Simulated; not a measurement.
How far is this Ta3AlN4 from the hull?

Method: DFT PBE, scalar-relativistic, plane waves, PAW. All cells share a 420 eV cutoff and Γ-centred k meshes spaced at most about 0.3 Å⁻¹ (about 0.25 or finer for metals, 2π included). No spin polarisation.

The zero of energy is the elements' standard structures at the same level (N₂ as a molecule); no fitted shifts are applied.

All energies are static (0 K, no zero-point motion). Spin–orbit coupling, which can matter for Ta, is left out.

The competitors are the elements and 11 reference phases of this chemical system (from databases or known types, among them AlN, Ta2Al, Ta2N, Ta3N, Ta3N5, Ta4N3, Ta4N5, Ta5Al3), relaxed at the same level; other known phases may be missing.

The candidate was reached from: Ta and Al ordered on tungsten carbide sites.

```
Ta Al N
1.0
     5.87564    0.00000    0.00000
    -2.93782    5.08845    0.00000
     0.00000    0.00000    2.83936
Ta Al N
3 1 4
Cartesian
  4.3917 2.5356 1.4197
  2.9378 0.0173 1.4197
  1.4839 2.5356 1.4197
  0.0000 0.0000 1.4197
  2.9378 3.4052 0.0000
  4.4179 0.8416 0.0000
  0.0000 3.3923 0.0000
  1.4577 0.8416 0.0000
```

Question: Is it stable, and against what?

Answer: Not stable. Its formation energy is -0.833 eV/atom. The lowest competing mixture at this composition is this:

| phase | space group | source | share of atoms | ΔE_f (eV/atom) |
| --- | --- | --- | --- | --- |
| AlN | P6_3mc (No. 186) | COD | 0.2500 | -1.368 |
| TaN | P-62m (No. 189) | Materials Project | 0.7500 | -1.164 |

The mixture lies at -1.215 eV/atom, and the candidate lies 0.38 eV/atom above it. The candidate matches no cell in the subsets of the Crystallography Open Database and the Materials Project at hand. A phase this far over the hull is unlikely to be made.
